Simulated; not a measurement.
BN (zinc blende, F-43m), plane-wave PAW PBEsol, all energies at zero smearing, with the estimated change up to a 700 eV cutoff added, with one set of potentials and settings (totals compare only within such a set). Cell of 2 atoms (1 B, 1 N): -533.845 eV.

```json
[
 {"element": "B", "reference phase": "R-3m, 12 atoms in the cell", "E (eV/atom)": "-152.6704"},
 {"element": "N", "reference phase": "Pa-3, 8 atoms in the cell", "E (eV/atom)": "-378.4910"}
]
```

Formation energy per atom, worked out: (-533.845 − 1×(-152.6704) − 1×(-378.4910))/2 = -1.342 eV/atom (-129 kJ per mol of atoms), at 0 K, without zero-point energy or fitted corrections.

The cell was relaxed with PBEsol under the symmetry of its start. The references are the lowest solids computed at this level, not always the standard phases (solids in place of the gases).

Potentials: the earlier of the program's two PAW sets. The files were generated under PBE; for other functionals the program regenerates the frozen cores, and for LDA and PBEsol the local potential too.
